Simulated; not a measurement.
A run. Input:

Input:
```yaml
crystal:
  lattice:
    - [0.0, 2.475, 2.475]
    - [2.475, 0.0, 2.475]
    - [2.475, 2.475, 0.0]
  atoms:
    - { symbol: Pb, position: [0.0, 0.0, 0.0] }
kpoints:
  mp_grid: { grid: [11, 11, 11] }
basis: { xc_grid: 2 }
hamiltonian:
  xc: pbesol
  pseudopotentials: { paw: { folder: ./paw }, kind: paw }
scf:
  occupations: { method: gaussian, width: 0.1 }
relax:
  f_tol: 0.02
  max_steps: 150
  cell: {}
output: { eigenvalues: true }
```

Output (shortened):

```
Pseudopotential: Pb, paw, valence charge 14
Functional definition: PBEsol
Crystal: 1 atoms, lattice volume = 30.322 Å³
Basis set: ecut = 420 eV, 609 PW (Γ), exchange–correlation on 48×48×48 points (8 copies of the dense FFT grid, shifted against one another)
Bands: 11, of which v1, the nominal top of the filled ones, is band 7 counted from 1 (6 counted from 0)
Symmetry: 48 space group operations
Space group: Fm-3m (ITA 225), of the structure as read, at distance tolerance 3.1e-5 Å
k-points: 56 of 1331
SCF iter   1: F=—  HF=-11757.186531 eV  |F-HF|=—  |Δ(HF+E_count)|=         —  Δρ=8.95e-3  dr2=3.79e-2  ethr=3.10e-3  ⟨swp⟩=5.9  Hψ=4222  notcnv=0
preconditioner: auto → none
SCF iter   2: F=—  HF=-11757.174428 eV  |F-HF|=—  |Δ(HF+E_count)|=   1.21e-2  Δρ=5.46e-3  dr2=1.42e-2  ethr=2.71e-4  ⟨swp⟩=1.4  Hψ=1102  notcnv=0  defer=2
SCF iter   3: F=—  HF=-11757.169198 eV  |F-HF|=—  |Δ(HF+E_count)|=   5.23e-3  Δρ=7.66e-4  dr2=1.02e-4  ethr=1.02e-4  ⟨swp⟩=2.0  Hψ=1049  notcnv=0  defer=2
SCF iter   4: F=—  HF=-11757.169171 eV  |F-HF|=—  |Δ(HF+E_count)|=   2.67e-5  Δρ=1.23e-4  dr2=7.33e-6  ethr=7.26e-7  ⟨swp⟩=2.0  Hψ=1112  notcnv=0  defer=14
SCF iter   5: F=—  HF=-11757.169170 eV  |F-HF|=—  |Δ(HF+E_count)|=   7.03e-7  Δρ=1.99e-5  dr2=8.71e-8  ethr=7.14e-10  ⟨swp⟩=6.7  Hψ=3846  notcnv=0
SCF iter   6: F=-11757.169170 eV  HF=-11757.169170 eV  |F-HF|=5.24e-9  |Δ(HF+E_count)|=   1.79e-8  Δρ=3.91e-6  dr2=4.42e-9  ethr=6.22e-10  ⟨swp⟩=2.1  Hψ=2205  notcnv=0
SCF 1 converged in 6 iterations: F = -11757.169170 eV  dr2 = 4.42e-9
relax step   1: F+E_penalty+E_count = -11757.16917039 eV  Δ(F+E_penalty+E_count) = +0.000e0 eV  max|allowed force component| = 0.000e0 eV/Å  Δτ_max = 0.0000 Å  P = -0.629 GPa  Ω = 30.322 Å³  (6 SCF iters, dr2 threshold 1.00e-7 eV, accepted)
Crystal: 1 atoms, lattice volume = 29.889 Å³
Basis set: ecut = 420 eV, 561 PW (Γ), exchange–correlation on 48×48×48 points (8 copies of the dense FFT grid, shifted against one another)
iter 1 solved again at ethr=3.32e-8 eV; its pass at ethr=3.10e-3 eV (dr2=4.64e-6 eV) is discarded
SCF iter   1: F=—  HF=-11757.170040 eV  |F-HF|=—  |Δ(HF+E_count)|=         —  Δρ=1.91e-4  dr2=1.15e-5  ethr=3.32e-8  ⟨swp⟩=3.4  Hψ=5956  notcnv=0
preconditioner: auto → none
SCF iter   2: F=—  HF=-11757.170038 eV  |F-HF|=—  |Δ(HF+E_count)|=   2.19e-6  Δρ=6.99e-5  dr2=7.37e-7  ethr=3.32e-8  ⟨swp⟩=2.0  Hψ=1003  notcnv=0
SCF iter   3: F=—  HF=-11757.170038 eV  |F-HF|=—  |Δ(HF+E_count)|=   4.86e-7  Δρ=2.97e-5  dr2=1.24e-7  ethr=4.95e-10  ⟨swp⟩=6.8  Hψ=3238  notcnv=0
SCF iter   4: F=-11757.170038 eV  HF=-11757.170038 eV  |F-HF|=9.09e-12  |Δ(HF+E_count)|=   1.22e-7  Δρ=9.44e-7  dr2=1.72e-10  ethr=4.95e-10  ⟨swp⟩=5.0  Hψ=2348  notcnv=0
SCF 2 converged in 4 iterations: F = -11757.170038 eV  dr2 = 1.72e-10
relax step   2: F+E_penalty+E_count = -11757.17003831 eV  Δ(F+E_penalty+E_count) = -8.679e-4 eV  max|allowed force component| = 0.000e0 eV/Å  Δτ_max = 0.0000 Å  P = +0.048 GPa  Ω = 29.889 Å³  energy of the carried Pulay correction = +7.315e-5 eV  (4 SCF …
Crystal: 1 atoms, lattice volume = 29.889 Å³
iter 1 solved again at ethr=1.27e-7 eV; its pass at ethr=3.10e-3 eV (dr2=1.78e-5 eV) is discarded
SCF iter   1: F=—  HF=-11757.169962 eV  |F-HF|=—  |Δ(HF+E_count)|=         —  Δρ=2.54e-5  dr2=3.70e-8  ethr=1.27e-7  ⟨swp⟩=3.2  Hψ=6191  notcnv=0
preconditioner: auto → none
SCF iter   2: F=—  HF=-11757.169962 eV  |F-HF|=—  |Δ(HF+E_count)|=   7.03e-8  Δρ=1.17e-5  dr2=6.27e-9  ethr=2.64e-10  ⟨swp⟩=2.0  Hψ=980  notcnv=0
SCF iter   3: F=—  HF=-11757.169962 eV  |F-HF|=—  |Δ(HF+E_count)|=   6.37e-9  Δρ=2.61e-6  dr2=3.01e-10  ethr=4.48e-11  ⟨swp⟩=1.9  Hψ=703  notcnv=0
SCF iter   4: F=-11757.169962 eV  HF=-11757.169962 eV  |F-HF|=3.64e-12  |Δ(HF+E_count)|=  4.17e-10  Δρ=1.98e-7  dr2=3.29e-12  ethr=1.00e-12  ⟨swp⟩=5.2  Hψ=3605  notcnv=0
SCF 3 converged in 4 iterations: F = -11757.169962 eV  dr2 = 3.29e-12
relax step   3: F+E_penalty+E_count = -11757.16996196 eV  Δ(F+E_penalty+E_count) = +7.635e-5 eV  max|allowed force component| = 0.000e0 eV/Å  Δτ_max = 0.0000 Å  P = +0.048 GPa  Ω = 29.889 Å³  stress off target by 4.78e-2 GPa  SCF on the basis re-selected at …
basis re-selected at this cell: Δ(F+E_penalty+E_count) = +7.635e-5 eV, ΔP = -0.001 GPa vs the last step
SCF converged after 4 iterations
Stability not checked: this state was not tested for a lower state beside it, because too few of the mixer's solves of this state at the end of the SCF gave a …
Free energy (F): -11757.169962 eV
Harris-Foulkes:  -11757.169962 eV  (|F-HF|=3.64e-12)
Internal energy: -11757.168138 eV  (E = F + TS)
E sigma→0 (E₀):  -11757.169050 eV
Entropy (-TS):   -0.001824 eV (-1.824 meV/atom)
Fermi energy:    11.294352 eV
--- Per-component energies (eV) ---
  E_band       = -32.878721
  E_kinetic    = 293.580857
  E_local      = -969.984864  (includes V_loc(G=0)·N_el)
  E_nonlocal   = 307.279362
  E_hartree    = 372.555022
  E_xc         = -204.363985
  E_vxc        = -138.351864  (∫ρ·V_xc dr)
  E_paw        = -10242.950281  (= ΣΔE_a)
  E_vpaw       = -270.512227  (= ΣTr[D̂ρ^β])
  E_aug_tail   = -0.000008  (compensation charges beyond the density's cutoff)
  E_ewald      = -1313.346412
  E_core_change = 0.062170  (= ΣΔE_core)
  E_smearing   = -0.001824  (= −TS)
  E_closure    = 0.000000  (closes the sum)
  Σ components = -11757.169962   (vs F -11757.169962, Δ=0.00e0)
  [band-id]    e_kinetic+e_local+e_nonlocal+2·e_hartree+e_vxc+e_vpaw+e_augmentation_tail = -32.878700   (vs E_band -32.878721, Δ=2.12e-5)
--- Forces (eV/Å), atoms counted from 1 ---
  atom   1  Pb     0.00000000     0.00000000     0.00000000
  max |Σ_I F_I| component: 0.0 eV/Å
--- Stress (GPa, compression-positive) ---
        0.047760       0.000000       0.000000
        0.000000       0.047760       0.000000
        0.000000       0.000000       0.047760
  P = ⅓ Tr σ = 0.0478 GPa (0.478 kbar)
--- Band table (eV; the first three rows and the last of 56) ---
  k-point 0: bands = ["-5.8092", "-5.8092", "-5.8092", "-5.6611", "-5.6611", "-0.6669", "18.7310", "18.7310", "18.7310", "20.9543", "22.6858"]
  k-point 1: bands = ["-5.8097", "-5.7970", "-5.7970", "-5.6617", "-5.6617", "-0.5051", "16.9465", "18.5321", "18.5321", "20.6644", "23.4069"]
  k-point 2: bands = ["-5.8131", "-5.7753", "-5.7753", "-5.6518", "-5.6518", "-0.0192", "14.0689", "18.0674", "18.0674", "20.3614", "23.6465"]
  k-point 55: bands = ["-5.8164", "-5.7598", "-5.7110", "-5.6118", "-5.4919", "4.5179", "9.5377", "9.8406", "11.9762", "21.1826", "23.4839"]
--- Relaxed structure (2 steps of the walk, 2 accepted, 1 SCFs on fresh bases) ---
  F+E_penalty+E_count = -11757.16996196 eV   max|allowed force component| = 0.000e0 eV/Å   (the final SCF, on the basis selected at the relaxed cell)
  cell:  # Å, volume = 29.8892 Å³
    - [0.0, 2.463172705220742, 2.463172705220742]
    - [2.463172705220742, 0.0, 2.463172705220742]
    - [2.463172705220742, 2.463172705220742, 0.0]
  atoms:
    - { symbol: Pb, position: [0.0, 0.0, 0.0] }
```

Cost: about 5 core-seconds (a rough figure) on shared cores.

The cell was relaxed with PBEsol under the symmetry of its start. Scalar-relativistic: spin–orbit coupling is off unless named, which matters more the heavier the elements.

Potentials: the earlier of the program's two PAW sets. The files were generated under PBE; for other functionals the program regenerates the frozen cores, and for LDA and PBEsol the local potential too.

The program is a plane-wave DFT code.
